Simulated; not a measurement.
BaGaSiH in space group P3m1 (No. 156; Ba on 1a, Ga on 1c, Si on 1b, H on 1c) under volume change, plane-wave PAW LDA, shape and atoms relaxed at each volume.

| V (Å³/atom) | E − E(relaxed) (meV/atom) | P (GPa) |
|---|---|---|
| 17.577 | 30.8 | 6.13 |
| 18.156 | … | … |
| 18.736 | … | … |
| 19.315 | 0.0 | 0.00 |
| 19.895 | 2.8 | -1.51 |
| 20.474 | 10.7 | -2.81 |
| 21.054 | 22.9 | -3.91 |

Q: Some entries are withheld; supply them.

A: 
- 18.736, E − E(relaxed) (meV/atom): 3.1
- 18.736, P (GPa): 1.75
- 18.156, E − E(relaxed) (meV/atom): 13.0
- 18.156, P (GPa): 3.77

Q: What does a third-order Birch–Murnaghan fit give for V₀, B₀ and B′?

A: V₀ = 19.31 Å³/atom, B₀ = 53.9 GPa, B′ = 4.0.

The workflow started from a Materials Project entry (that database holds measured and hypothetical structures alike); the Crystallography Open Database files this formula in space group No. 156, but the cells were not matched. Its standing as an ambient phase is unchecked. Symmetry was held in the LDA relaxation; phonons on a q-mesh show no instability. Scalar-relativistic: spin–orbit coupling is off unless named, which matters more the heavier the elements.

Potentials: the later of the program's two PAW sets.
